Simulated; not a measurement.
LiTaO3:
```
CELL_PARAMETERS angstrom
      5.31787     0.00000     0.00000
      0.00000     5.31787     0.00000
      0.00000     0.00000     3.88723
ATOMIC_POSITIONS crystal
  Li 0.50000 0.00000 0.50000
  Li 0.00000 0.50000 0.50000
  Ta 0.00000 0.00000 0.00000
  Ta 0.50000 0.50000 0.00000
  O  0.00000 0.00000 0.50000
  O  0.50000 0.50000 0.50000
  O  0.67453 0.17453 0.00000
  O  0.32547 0.82547 0.00000
  O  0.82547 0.67453 0.00000
  O  0.17453 0.32547 0.00000
```

Cartesian axes are those of the cell as given.

Give the high-frequency dielectric tensor and the Born effective charge tensors of the independent atoms from DFPT, DFT-LDA with PAW potentials.


ε∞:
```
5.41  0.00  0.00
0.00  5.41  0.00
0.00  0.00  5.39
```
Z* of atom 1 (Li), rows: field, columns: displacement, in e:
```
1.18  0.14  0.00
0.14  1.18  0.00
0.00  0.00  1.24
```
Z* of atom 3 (Ta), rows: field, columns: displacement, in e:
```
 8.01   1.36   0.00
-1.36   8.01   0.00
 0.00   0.00   8.53
```
Z* of atom 5 (O), rows: field, columns: displacement, in e:
```
-1.56  -0.24   0.00
 0.24  -1.56   0.00
 0.00   0.00  -6.47
```
Z* of atom 7 (O), rows: field, columns: displacement, in e:
```
-3.82   2.19   0.00
 2.19  -3.82   0.00
 0.00   0.00  -1.65
```


Space group P4/mbm. The first step of the workflow began from a Materials Project structure, measured or hypothetical; the Crystallography Open Database copy checked does not list it. It is not the phase usual at ambient conditions (space group No. 161). The cell was relaxed with LDA under the symmetry of its start. At this level the phase is dynamically unstable (imaginary phonons). The run is not spin-polarised. Spin–orbit coupling is left out wherever it is not named.

Potentials: the later of the program's two PAW sets.
